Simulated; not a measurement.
Si in space group I4/mmm (No. 139; Si on 8h) at seven volumes, the unnamed program at the HSE06 level (PAW), shape and atoms relaxed at each. One row is withheld.

| V (Å³/atom) | P (GPa) | gap on the k-mesh (eV) |
|---|---|---|
| 19.340 | 10.21 | 0.44 |
| 19.977 | 6.29 | 0.57 |
| 20.615 | 2.91 | 0.68 |
| 21.252 | 0.00 | 0.79 |
| 21.890 | -2.50 | 0.88 |
| 22.528 | -4.63 | 0.96 |
| 23.165 | ? | ? |

Task: Fit the shown pressures and predict the withheld one.

Result: P = (3/2)B₀(x^(7/2) − x^(5/2))[1 + (3/4)(B′ − 4)(x − 1)] with x = (V₀/V)^(2/3). Least squares on the six rows gives V₀ = 21.254 Å³/atom, B₀ = 89.5 GPa, B′ = 4.02. At V = 23.165, x = 0.9442 and P = -6.48 GPa. The run itself gave -6.46 GPa.

Task: Do the same for the gap.

Result: A parabola in y = ln(V/V₀) gives E_g = 0.79 + (3.2)y + (-5)y² eV; at y = 0.0861 that is 1.03 eV. The run gave 1.04 eV.

The workflow started from a Materials Project entry (that database holds measured and hypothetical structures alike); the Crystallography Open Database copy checked does not list it. It is not the phase usual at ambient conditions (space group No. 227). The HSE06 relaxation kept the symmetry of its start; its stability against distortions is not shown here.

Potentials: the later of the program's two PAW sets.
